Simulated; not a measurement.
Zr₂SiB₂ (P-6m2), relaxed with PBE (plane waves, PAW): a = b = 3.188 Å, c = 7.803 Å, α = β = 90.00°, γ = 120.00°.

- ΔH_f (eV/atom): -0.83
- B₀ by P(V) fit (GPa): 169

Task: The same phase is relaxed and computed with r²SCAN in the same code. What are the cell and these values now?

Result: a = b = 3.1855 Å, c = 7.8031 Å, α = β = 90.00°, γ = 120.00°.

* **ΔH_f (eV/atom)**: -0.85
* **B₀ by P(V) fit (GPa)**: 173

Typed or built starts, not in the databases checked: Zr2SiB2, P-6m2 (Zr on 2h, Si on 1a, B on 1b, B on 1f). All cells were relaxed under the symmetry of their starts (and spin orders); stability against distortions was not tested throughout. Named crystals with no word on spin ran without spin polarisation. Spin–orbit coupling is left out wherever it is not named.

Potentials: the earlier of the program's two PAW sets. The files were generated under PBE; for other functionals the program regenerates the frozen cores, and for LDA and PBEsol the local potential too.

The program is a plane-wave DFT code.

Formation energies count from the lowest solids of the elements computed at the same level, not from gases.
